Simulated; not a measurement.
PaFe, relaxed from a CuAu-type start to space group Pm-3m (read at 0.02 Å)

Computed with an electronic-structure code (plane waves, PAW, 420 eV cutoff): PBE with spin–orbit coupling, two-component spinors, 10×10×10 k-mesh, Gaussian smearing of 0.05 eV. The datasets are the program's generated set soft_2.

```
CELL_PARAMETERS angstrom
3.31808 0.00000 0.00000
0.00000 3.31808 0.00000
0.00000 0.00000 3.31505
ATOMIC_POSITIONS crystal
Pa 0.00000 0.00000 0.00000
Fe 0.50000 0.50000 0.50000
```

This is a trial structure made by placing the elements on a prototype's sites, so it needn't be the stable form.

Starting moments (μB, in the order of the atoms): -2.0, 2.5. Spin axis [111].

The run ends ferrimagnetic, with site spin moments Pa -0.32; Fe 0.84 μB.

The pressure at this geometry is 0.1 GPa.

Task: Which orbitals carry the states at the Fermi level, and how many states are there?

Result: Within 0.1 eV of it: Pa 5f 49 %, Fe 3d 25 %, Pa 6d 22 % (shares among the projected shells; no valence p shell of Pa is among them; no valence p shell of Fe is among them). The density of states at the Fermi level is about 3.6 states/eV per cell, averaged over 0.3 eV.

Density of states (tetrahedra, averaged over 0.5 eV; states/eV per cell of 2 atoms; energy in eV from the Fermi level; projections on Löwdin-orthogonalised atomic orbitals, summed over sites):

| E | total | Fe 3d | Pa 5f j=7/2 | Pa 5f j=5/2 | Pa 6d | Pa 7s |
| --- | --- | --- | --- | --- | --- | --- |
| -6.10 | 0.0 | 0.0 | 0.0 | 0.0 | 0.0 | 0.0 |
| -5.60 | 0.1 | 0.0 | 0.0 | 0.0 | 0.0 | 0.0 |
| -5.10 | 0.1 | 0.0 | 0.0 | 0.0 | 0.0 | 0.1 |
| -4.60 | 0.4 | 0.1 | 0.0 | 0.0 | 0.2 | 0.1 |
| -4.10 | 0.9 | 0.1 | 0.0 | 0.0 | 0.4 | 0.1 |
| -3.60 | 2.0 | 0.5 | 0.0 | 0.0 | 1.0 | 0.2 |
| -3.10 | 2.3 | 1.0 | 0.1 | 0.1 | 0.8 | 0.2 |
| -2.60 | 3.3 | 1.6 | 0.2 | 0.1 | 1.2 | 0.1 |
| -2.10 | 3.0 | 1.8 | 0.1 | 0.1 | 0.7 | 0.0 |
| -1.60 | 4.4 | 3.2 | 0.2 | 0.2 | 0.6 | 0.1 |
| -1.10 | 4.8 | 3.5 | 0.3 | 0.4 | 0.4 | 0.0 |
| -0.60 | 2.8 | 1.6 | 0.3 | 0.4 | 0.3 | 0.0 |
| -0.10 | 3.2 | 0.9 | 0.5 | 0.9 | 0.7 | 0.1 |
| 0.40 | 4.5 | 0.9 | 0.8 | 1.9 | 0.7 | 0.1 |
| 0.90 | 5.1 | 0.8 | 1.1 | 2.4 | 0.6 | 0.1 |
| 1.40 | 8.5 | 1.3 | 2.8 | 3.1 | 1.0 | 0.0 |
| 1.90 | 6.8 | 0.9 | 3.7 | 1.2 | 0.8 | 0.0 |
| 2.40 | 5.9 | 0.5 | 3.7 | 0.6 | 0.8 | 0.1 |

Of the 1.66 f electrons on Pa, 0.88 have j = 5/2 and 0.78 have j = 7/2, a share of 53 % in j = 5/2. Without spin–orbit coupling the share would be 6/14 = 43 %, in the jj limit 100 %, so the shell stands 17 % of the way to jj coupling.

Site moments are of spin, integrated over Gaussian weights of 0.5 Å, which gives about a tenth less on f atoms than spheres do.

On the Pa 5f shell the spin moment is 0.35 μB and the orbital moment 0.10 μB, opposed to it, 0.25 μB net (projected on atomic orbitals, along the moments' axis).

Cost: of two timed runs behind this (inputs of 2 atoms), the shorter took 24 s of wall time and the longer 2.8 min, on 2 threads (processor not recorded). Among them: PBE single point with spin-orbit coupling, 2.8 min. The program was a development build.
